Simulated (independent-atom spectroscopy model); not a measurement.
Model calculation of the specular X-ray reflectivity by Parratt recursion with Névot-Croce roughness and Henke factors; no beam divergence or background; θ is the grazing angle of incidence, not 2θ. Photon energy 10000 eV (λ = 1.2398 Å).

Q: A film of CdTe lies on Si (density 2.33 g/cm³, roughness 0.39 nm). What thickness, density and surface roughness give this curve?

```csv
θ (°),log₁₀ R
0.09,-0.03
0.13,-0.04
0.17,-0.07
0.21,-0.12
0.25,-0.29
0.29,-0.90
0.33,-1.76
0.37,-1.44
0.41,-1.68
0.45,-2.45
0.49,-2.64
0.53,-2.28
0.57,-2.39
0.61,-2.92
0.65,-3.70
0.69,-3.07
0.73,-2.93
0.77,-3.18
0.81,-3.98
0.85,-4.13
0.89,-3.55
0.93,-3.52
0.97,-3.89
1.01,-5.09
1.05,-4.48
1.09,-4.03
1.13,-4.07
1.17,-4.54
1.21,-7.02
1.25,-4.83
1.29,-4.49
1.33,-4.60
1.37,-5.15
1.41,-6.47
1.45,-5.19
1.49,-4.94
1.53,-5.10
1.57,-5.68
1.61,-6.23
1.65,-5.55
1.69,-5.38
1.73,-5.57
1.77,-6.09
1.81,-6.30
1.85,-5.90
1.89,-5.81
1.93,-6.01
1.97,-6.41
2.01,-6.48
2.05,-6.26
2.09,-6.23
2.13,-6.41
2.17,-6.69
2.21,-6.73
2.25,-6.61
2.29,-6.63
2.33,-6.79
2.37,-6.98
2.41,-7.02
2.45,-6.97
```

A: The curve was made with thickness 18 nm, density 5.54 g/cm³ and roughness 0.69 nm. In a fit the fringe spacing fixes the thickness, the fringe contrast, and the critical angle where the film's is the higher one, the density, and the decay at high angle the roughness. Three successive clear minima on this grid, from 2.01° to 2.41°, give λ/(2Δsin θ) ≈ 18 nm without a refraction correction.
